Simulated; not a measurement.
LaAs and its competing phases

All numbers below come from DFT PBE, scalar-relativistic, plane waves, PAW. All cells share a 420 eV cutoff and Γ-centred k meshes spaced at most about 0.3 Å⁻¹ (about 0.25 or finer for metals, 2π included). No spin polarisation.

The zero of energy is the elements' standard structures at the same level; no fitted shifts are applied.

All energies are static (0 K, no zero-point motion). The reference form of As is held partly by dispersion forces, which this level lacks.

The competitors are the elements and 2 reference phases of this chemical system (from databases or known types: LaAs, LaAs2), relaxed at the same level; other known phases may be missing.

The candidate was reached from: NdPt type (Cmcm).

```cif
data_structure
_symmetry_space_group_name_H-M 'Cmcm'
_symmetry_Int_Tables_number 63
_cell_length_a 4.1069
_cell_length_b 11.8253
_cell_length_c 4.6395
_cell_angle_alpha 90.000
_cell_angle_beta 90.000
_cell_angle_gamma 90.000
_cell_volume 225.32
loop_
_atom_site_label
_atom_site_type_symbol
_atom_site_symmetry_multiplicity
_atom_site_Wyckoff_symbol
_atom_site_fract_x
_atom_site_fract_y
_atom_site_fract_z
_atom_site_occupancy
La1 La 4 c 0.50000 0.62452 0.25000 1
As1 As 4 c 0.50000 0.88035 0.25000 1
```

**Question.** Where does it stand against these competitors?

**Answer.** Not the lowest form: another structure of the same formula lies lower. Its formation energy is -1.392 eV/atom. The lowest competing phase at this composition is this:

```json
{"phase": "LaAs", "space group": "Fm-3m (No. 225)", "source": "Materials Project", "share of atoms": "1.0000", "ΔE_f (eV/atom)": "-1.566"}
```

The candidate lies 174 meV/atom above this phase (175 meV/atom from unrounded values). The candidate matches no cell in the subsets of the Crystallography Open Database and the Materials Project at hand. It is metastable at best. Whether it is a true minimum wasn't tested by phonons.
